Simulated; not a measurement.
InPt3C:
```xyz
5
Lattice="4.2224 0.0000 0.0000 0.0000 4.2224 0.0000 0.0000 0.0000 4.2224" Properties=species:S:1:pos:R:3 pbc="T T T"
In     0.0000     0.0000     0.0000
Pt     0.0000     2.1112     2.1112
Pt     2.1112     0.0000     2.1112
Pt     2.1112     2.1112     0.0000
C      2.1112     2.1112     2.1112
```

Relaxed with r²SCAN. Special points in fractions of this cell's reciprocal vectors: Γ (0.000, 0.000, 0.000); X (0.000, 0.500, 0.000); M (0.500, 0.500, 0.000); R (0.500, 0.500, 0.500).

Task: List the band energies nearest the Fermi level at these points for r²SCAN (plane waves, PAW).

Result: In eV from the Fermi level; about four levels below and three above (degenerate sets whole), none deeper than 8.9 eV; points with the same levels are listed once.

```tsv
k	below	above
Γ	-1.18 -1.10 -1.10 -1.10	1.62 1.62 1.62
X	-2.40 -1.10 -0.29 -0.29	1.26 3.00 3.78
M	-2.47 -1.61 -0.60 -0.60	0.99 2.29 5.04 5.04
R	-2.45 -2.45 -1.33 -1.33 -1.33	0.97 0.97 0.97
```

Space group Pm-3m (anti-perovskite). The start of the workflow was typed in or built on a structure type; neither database checked (COD, Materials Project) lists it. The cell is hypothetical. Symmetry was held in the r²SCAN relaxation. At this level the phase is mechanically unstable (C44 is negative), so it is not even metastable in this structure. The run is not spin-polarised. Scalar-relativistic: spin–orbit coupling is off unless named, which matters more the heavier the elements.

Potentials: the later of the program's two PAW sets.
